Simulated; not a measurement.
Ca₃Mg: what symmetry allows forces and stress to be

```yaml
crystal:
  lattice:
    - [3.81574, 0.00000, 0.00000]
    - [-1.90787, 3.30453, 0.00000]
    - [0.00000, 0.00000, 11.97962]
  atoms:
    - { symbol: Ca, position: [0.66667, 0.33333, 0.00000] }
    - { symbol: Ca, position: [0.00000, 0.00000, 0.27047] }
    - { symbol: Ca, position: [0.05674, 0.11348, 0.72953] }
    - { symbol: Mg, position: [0.66667, 0.33333, 0.50000] }
```

Method: DFT PBEsol, scalar-relativistic, plane waves, PAW.

Cutoff 420 eV; k points 12×12×4 on the computed 4-atom cell (Γ-centred); Gaussian smearing, width 0.10 eV; no spin polarisation.

This distorted cell has space group Cm, with 2 operations.

**Question.** Without a calculation: in which directions can each atom feel a force?

**Answer.** A force must be left unchanged by every operation that keeps its atom in place, so it lies in the space that those operations leave fixed. Atoms that the group maps onto each other feel forces of one size.
| atom | site symmetry | operations at the site | equivalent to atom | allowed force (Cartesian) |
| --- | --- | --- | --- | --- |
| Ca1 | m | 2 | 1 | in the plane normal to (1.00, 0.00, 0.00) |
| Ca2 | m | 2 | 2 | in the plane normal to (1.00, 0.00, 0.00) |
| Ca3 | m | 2 | 3 | in the plane normal to (1.00, 0.00, 0.00) |
| Mg4 | m | 2 | 4 | in the plane normal to (1.00, 0.00, 0.00) |

That leaves 8 independent force components of 12, tied by 2 conditions that the forces sum to zero, so 6 remain. A relaxation in this cell that keeps the symmetry moves the atoms in these directions alone.

**Question.** And the stress tensor?

**Answer.** It must be invariant under the point group, which leaves 4 independent components: xz, xy vanish.

**Question.** Do the computed values obey this?

**Answer.** Yes. Forces (eV/Å):
```
Ca1  0.000  0.035  0.014
Ca2  0.000 -0.001  0.033
Ca3  0.000 -0.127 -0.007
Mg4  0.000  0.093 -0.040
```

Stress (GPa, compression positive, xx yy zz yz xz xy): -0.33 -1.12 -0.64 -0.09 0.00 0.00. The program imposes the same operations on density, forces and stress, so this confirms the analysis and is no independent test of the calculation.

Run time: the PBEsol single point behind this (4 atoms in its input) needed 85 s of wall time on one thread (processor not recorded). Launch command: `dft run input.yaml --threads 1 --pin off --max-ram 1331MiB --backend cpu --events-out ev --progress --plain --runs-dir out`. The program was a development build.
